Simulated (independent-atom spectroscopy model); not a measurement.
Simulated characterisation of PrB₆

Density 4.883 g/cm³ (from a cell in the Crystallography Open Database); formula mass 206 g/mol; mass fractions Pr 68.5 %, B 31.5 %.

**Ion backscattering.** Calculated for a thin film: kinematic factor at the mean atomic weight, Rutherford cross section in the laboratory frame with L'Ecuyer screening, area = atoms × cross section. Energy loss, isotope splitting and nuclear resonances are left out, resolution is ideal, and atoms about as light as the ion give no peak.

Conditions: 2 MeV ⁷Li ions, scattering angle 170°.

```
energy (keV)  assignment  relative intensity  kinematic factor  cross section (b/sr)
          92           B                 1.5            0.0462                0.0251
        1641          Pr               100.0            0.8205                  10.1
```

**Neutron scattering length density.** Calculated from tabulated bound coherent scattering lengths (real part) and cross sections, with absorption scaled as 1/v; nuclear scattering only.

Wavelength 0.5 Å.

```
Scattering length density                                : 5.20 × 10⁻⁶ Å⁻²
Absorption coefficient                                   : 18.3 cm⁻¹
Incoherent coefficient                                   : 0.146 cm⁻¹
N × coherent cross section (no crystal structure)        : 0.341 cm⁻¹
1/e length, absorption and incoherent                    : 0.541 mm
X-ray scattering length density at Cu Kα (rₑNΣf₁, Henke) : 34.9 × 10⁻⁶ Å⁻²
```
